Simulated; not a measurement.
Here is the system:

Co₃RhC:
```
CELL_PARAMETERS angstrom
      3.79323     0.00000     0.00000
      0.00000     3.79323     0.00000
      0.00000     0.00000     3.79323
ATOMIC_POSITIONS crystal
  Co 0.50000 0.50000 0.00000
  Co 0.00000 0.50000 0.50000
  Co 0.50000 0.00000 0.50000
  Rh 0.00000 0.00000 0.00000
  C  0.50000 0.50000 0.50000
```
The run is spin-polarised; directions of the spins, atom by atom: ↑ ↑ ↑ ↑ 0.

This is the PBE-relaxed structure.

Problem. All from PBE in a plane-wave PAW code, unless another level is named. Give the electronic character.

Solution. metallic (no gap).

Problem. Next, the density of states at the Fermi level?

Solution. 1.4 states/eV per atom (mean over ±0.08 eV).

Problem. Predict the formation energy from the elements (no fitted shifts).

Solution. 0.23 eV/atom.

Space group Pm-3m (anti-perovskite). The start of the workflow was typed in or built on a structure type; neither database checked (COD, Materials Project) lists it. Whether it is the stable phase at ambient conditions was not checked. The cell was relaxed with PBE under the symmetry of its start; whether a distortion lowers the energy is not shown. Spin order of the final state: ferromagnetic, chosen from 3 collinear starts compared on coarse meshes (ties went to the first, and starts can fall back to one state), not a proven ground state. Its formation energy is positive at this level, so the cell may be metastable or incomplete. The references are the lowest solids computed at this level, not always the standard phases. Spin–orbit coupling is left out wherever it is not named.

Potentials: the earlier of the program's two PAW sets.
